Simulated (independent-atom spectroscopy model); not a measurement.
Simulated without chemical shifts from Dirac-Slater cross sections, dipole angular factors and TPP-2M paths; analyser transmission is flat. The TPP-2M gap parameter is set to 0, which shortens the paths if the solid is an insulator. Listed are full shells bound by more than 14 eV, with kinetic energy above 150 eV and area above 1 % of the strongest (a doublet is listed only if both partners pass the cuts on binding and kinetic energy, and then whole if its stronger partner passes 1 %); Auger lines and the 2s levels of N, O and F are left out, and shallow levels are bands in real solids. Conditions: photon energy 1486.7 eV, 90° between source and analyser; density 11.66 g/cm³.

Task: Every element of the compound shows at least one peak. Which elements are present, and in what ratio?

```
binding energy (eV)  relative intensity
               48.0                11.2
               60.8                77.9
               63.0                 4.8
               63.8                61.2
               95.2                 5.1
              296.3               100.0
              311.9                67.0
              495.8                47.1
              532.0                52.1
              577.8                16.9
              691.1                14.7
```

In this model the signal per atom, relative to the largest, is 1.00 for the peak at 296.3, 0.260 for the peak at 532.0.

Result: IrO₂. Assignments: 48.0 Ir 5p3/2, 60.8 Ir 4f7/2, 63.0 Ir 5p1/2, 63.8 Ir 4f5/2, 95.2 Ir 5s, 296.3 Ir 4d5/2, 311.9 Ir 4d3/2, 495.8 Ir 4p3/2, 532.0 O 1s, 577.8 Ir 4p1/2, 691.1 Ir 4s. Intensity over signal per atom gives Ir 100.0/1.00 ≈ 100, O 52.1/0.260 ≈ 200, in the ratio 1 : 2.
